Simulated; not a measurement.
Is this Li₃ZrN₂ stable against decomposition?

The calculation used an electronic-structure code, DFT PBE, scalar-relativistic, plane waves, PAW. All cells share a 420 eV cutoff and Γ-centred k meshes spaced about 0.3 Å⁻¹ or finer (0.25 for metals, 2π included). No spin polarisation.

Formation energies are uncorrected and refer to the elements' standard structures at the same level (N₂ as a molecule).

These are static total energies at zero pressure. A magnetic state wasn't ruled out in cells without spin, among them Li3ZrN2 P4mm.

The competitors are the elements and 6 reference phases of this chemical system (from databases or known types: Li2ZrN2, Li3N, Zr2N, Zr3N2, Zr3N4, ZrN), relaxed at the same level; other known phases may be missing.

The candidate was reached from: Dy2CuAg3 type (P4mm).

```yaml
crystal:
  lattice:
    - [3.18232, 0.00000, 0.00000]
    - [0.00000, 3.18232, 0.00000]
    - [0.00000, 0.00000, 8.64704]
  atoms:
    - { symbol: Li, position: [0.00000, 0.00000, 0.88590] }
    - { symbol: Li, position: [0.00000, 0.00000, 0.37423] }
    - { symbol: Li, position: [0.50000, 0.50000, 0.59259] }
    - { symbol: Zr, position: [0.50000, 0.50000, 0.15741] }
    - { symbol: N, position: [0.00000, 0.00000, 0.11121] }
    - { symbol: N, position: [0.50000, 0.50000, 0.37866] }
```

The lowest competing mixture at this composition:

```json
{"phase": "Li", "space group": "-", "source": "element", "share of atoms": "0.1667", "ΔE_f (eV/atom)": "-0.0036"}
{"phase": "Li2ZrN2", "space group": "P-3m1 (No. 164)", "source": "Materials Project", "share of atoms": "0.8333", "ΔE_f (eV/atom)": "-1.135"}
```

The lowest database cell of Li (-0.0036) lies slightly below the reference, hence the non-zero entry.

**Question.** What are the hull's energy here, the candidate's formation energy and its margin?

**Answer.** The hull lies at -0.946 eV/atom, the weighted sum of the last column. The candidate has -0.724 eV/atom, which is 0.22 eV/atom above it. The candidate matches no cell in the subsets of the Crystallography Open Database and the Materials Project at hand. A phase this far over the hull is unlikely to be made.
